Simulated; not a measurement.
What DFT gives for VIr₃

```xyz
4
Lattice="0.0000 3.8395 0.0000 3.8395 0.0000 0.0000 1.9198 1.9198 -3.9154" Properties=species:S:1:pos:R:3 pbc="T T T"
Ir    1.9198    3.8395   -1.9577
Ir    3.8395    1.9198   -1.9577
Ir    1.9198    1.9198    0.0000
V     0.0000    0.0000    0.0000
```

Method: r2SCAN, no spin polarisation; PAW, plane waves to 500 eV, 10×10×10 Γ-centred mesh, fermi-dirac occupations (width 0.1 eV), atoms fixed.

- Electronic structure: It is a metal, with about 2.9 states/eV a cell as the mean within 0.25 eV of the Fermi level, mostly Ir d (63 %) and V d (30 %).
- Charges: Bader charges in e: V +1.38, Ir -0.48 to -0.42. In the mean V gives up most and Ir takes most.
- Stress: The pressure is -12.4 GPa (compression positive), so with the atoms held at these fractions the cell would first shrink. The principal stresses -17.2, -10.0, -10.0 GPa differ, so its shape would change too.
- Formation energy: -0.41 eV an atom against the elements' usual phases (free molecules for gases, crystals otherwise, with no correction for O₂ or N₂), so it is bound against them; other compounds may still compete. Relaxing would lower it.
- Contacts: Ir–Ir at 2.71 Å: least valence density 0.45 e/Å³ and ELF 0.37 there. Ir–V at 2.71 Å: least valence density 0.31 e/Å³ and ELF 0.17 there. These are pseudo-fields; inside the PAW spheres they differ from the all-electron ones.

Origin: a known structure type with other elements, at an estimated volume, so it need not be a known compound. Caveats: no spin polarisation, so a magnetic state may lie lower.

Run time: the run behind this (4 atoms in its input) took 83 s of wall time on one thread (processor not recorded). The program was a development build.
